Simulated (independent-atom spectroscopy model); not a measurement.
**Electron backscattering and penetration of YSb**

Material: YSb, density 5.9 g/cm³ (from a cell in the Crystallography Open Database). Simulated by single-scattering Monte Carlo in a thick homogeneous target (6000 tracks per energy, so values carry statistical noise): Dirac partial-wave elastic cross sections of free atoms and continuous slowing down by the Joy-Luo formula, without straggling or secondary electrons. Tracks are followed down to 3 % of the beam energy or 100 eV, whichever is larger.

Beam tilt 30° from the normal.

| beam (keV) | backscatter coefficient | mean exit energy / beam energy | depth holding 99 % of tracks (nm) | median deposition depth (nm) | radius holding 90 % of exits (nm) |
| --- | --- | --- | --- | --- | --- |
| 7 | 0.41 | 0.74 | 300 | 86 | 160 |
| 10 | 0.43 | 0.75 | 520 | 150 | 290 |
| 25 | 0.43 | 0.75 | 2300 | 650 | 1300 |

Run: 1.3 s of CPU time on 1 thread of Intel(R) Xeon(R) Processor @ 2.60GHz (shared host), peak memory 0.87 GiB.
